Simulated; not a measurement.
A structure of BaTiO3 relaxed with PBEsol (plane waves to 420 eV, PAW, scalar-relativistic); single points at other levels follow on the same geometry (PAW; HSE06 at 420 eV on a 6×6×6 k-mesh; no spin-orbit coupling). Space group Pm-3m (No. 221).

```yaml
crystal:
  lattice:
    - [3.97019, 0.00000, 0.00000]
    - [0.00000, 3.97019, 0.00000]
    - [0.00000, 0.00000, 3.97019]
  atoms:
    - { symbol: Ba, position: [0.00000, 0.00000, 0.00000] }
    - { symbol: Ti, position: [0.50000, 0.50000, 0.50000] }
    - { symbol: O, position: [0.00000, 0.50000, 0.50000] }
    - { symbol: O, position: [0.50000, 0.50000, 0.00000] }
    - { symbol: O, position: [0.50000, 0.00000, 0.50000] }
```

| level | gap (eV) | kind | conduction minimum |
|---|---|---|---|
| PBEsol | 1.82 | indirect | Γ |
| HSE06 | … | – | … |

**Question.** Some entries are withheld; supply them.

**Answer.** 
- HSE06, gap (eV): 3.27
- HSE06, conduction minimum: Γ

HSE06 gaps come from a coarse mesh plus a few chosen points, so they may be too large. No spin polarisation in the result.

The run could not lower the symmetry of its start; a shaken copy of this end point relaxes with PBEsol to R3m (No. 160), 0.004 eV/atom lower.

This is a high-temperature form of BaTiO3; at low temperature it distorts.
